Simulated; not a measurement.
Nb:
```
CELL_PARAMETERS angstrom
     -1.63504     1.63504     1.63504
      1.63504    -1.63504     1.63504
      1.63504     1.63504    -1.63504
ATOMIC_POSITIONS crystal
  Nb 0.00000 0.00000 0.00000
```

Relaxed with PBEsol. Special points in fractions of this cell's reciprocal vectors: Γ (0.000, 0.000, 0.000); H (0.500, -0.500, 0.500); N (0.000, 0.000, 0.500); P (0.250, 0.250, 0.250).

Task: List the band energies nearest the Fermi level at these points for the unnamed program at the PBEsol with spin–orbit coupling level (PAW).

Result: In eV from the Fermi level; about four levels below and three above (degenerate sets whole), none deeper than 8.9 eV; points with the same levels are listed once.

```json
[
 {"k": "Γ", "below": "-5.99 -5.99", "above": "0.31 0.31 0.31 0.31"},
 {"k": "H", "below": "-3.92 -3.92 -3.92 -3.92", "above": "5.79 5.79 5.79 5.79"},
 {"k": "N", "below": "-3.87 -3.87 -1.76 -1.76", "above": "2.42 2.42 3.41 3.41"},
 {"k": "P", "below": "-1.06 -1.06 -1.06 -1.06", "above": "4.27 4.27 4.27 4.27"}
]
```

Space group Im-3m (bcc (W type)). The cell was relaxed with PBEsol under the symmetry of its start. The run is not spin-polarised.

Potentials: the earlier of the program's two PAW sets. The files were generated under PBE; for other functionals the program regenerates the frozen cores, and for LDA and PBEsol the local potential too.
